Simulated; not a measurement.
**119Sn Mössbauer parameters in Sr₂MgZn₂Sn₂P₄O₁₆**

Cell: a computed structure from the Materials Project (it need not be an observed phase), atoms as given.

```xyz
27
Lattice="5.7573 0.0000 0.0000 0.5368 8.1988 0.0000 1.8025 3.1664 8.6427" Properties=species:S:1:pos:R:3 pbc="T T T"
Sr    4.9988    2.0047    0.4453
Sr    3.1891    9.6985    8.5932
Mg    6.4267    7.8135    7.2697
Zn    1.9760    6.0694    3.7033
Zn    6.5674    3.9585    3.7840
Sn    3.4461    3.2675    4.8076
Sn    4.5904    8.1709    3.9143
P     4.3725    5.3928    1.9500
P     3.6010    6.0555    6.5907
P     1.7808    1.0709    2.2508
P     6.4557   10.4267    6.6920
O     2.3628    6.6073    7.3468
O     2.8652    5.6630    1.7895
O     3.5016    4.5070    6.5558
O     7.5329    9.3152    6.4676
O     4.9289    6.5072    7.2547
O     5.6120    2.9984    5.3545
O     2.4020    8.1445    3.3823
O     6.4314    3.1574    7.7885
O     5.1337    6.7132    2.3082
O     1.1888    0.4906    0.9637
O     4.9933    4.8190    0.6464
O     4.5961    4.3434    3.1092
O     3.5727    6.5414    5.0907
O     3.2666    1.5089    2.1228
O     0.8487    2.2440    2.6505
O     5.1786    9.6129    7.0858
```

Atoms are numbered from 1 in the order listed; like atoms form one site, named after its first atom.

Level of theory: DFT, r2SCAN, plane waves and PAW, scalar-relativistic, 500 eV cutoff, Γ-centred 6×5×4 k-points, Fermi–Dirac smearing 0.05 eV.

Isomer shifts (against SnO₂) follow from the electron density at the nucleus, δ = α(ρ − ρ₀), with α = 0.093 mm s⁻¹ a₀³ and ρ₀ = 183072.84 a₀⁻³ from a line fitted to 8 measured compounds at this level of theory (rms miss 0.14 mm/s). ΔE_Q = ½eQV_zz(1 + η²/3)^½ with Q = -0.132 b for the 23.9 keV state.

**Question.** Give the isomer shift and quadrupole splitting of each Sn site.

**Answer.** 

```tsv
site	atoms	first shell	ρ − ρ₀ (a₀⁻³)	δ (mm/s)	ΔE_Q (mm/s)	η
Sn6	6	3 O at 2.14–2.32 Å; also 3 O at 3.17–3.29 Å	35.4	3.29	1.54	0.98
Sn7	7	4 O at 2.24–2.49 Å	36.2	3.37	1.45	0.06
```

The shifts of Sn6, Sn7 are typical of Sn(II), and the large splitting points to a stereochemically active lone pair.

The largest force is 0.6 eV/Å, so the atoms aren't at the calculated equilibrium and relaxing them would move these values. Without spin–orbit coupling (the program notes it for Sn) the gradients can shift by some per cent, and by up to a factor of two, as the program warns. With these PAW files V_zz is typically within 2 to 3 % of all-electron values, but misses above 10 % occur on Sn. Shifts outside the range of the fitted compounds (-0.5 to 3.2 mm/s for Sn) are extrapolations.

The run behind this (27 atoms in its input) took 16 min (wall time) on 2 threads of Intel Xeon at 2.5 GHz (Skylake/Cascade Lake), with a peak memory of 3.5 GiB. Launch command: `dft run input.yaml --threads 2 --pin off --max-ram 5120MiB --backend cpu --events-out ev --progress --plain --runs-dir out`. The host was shared with other jobs. The program was a development build.
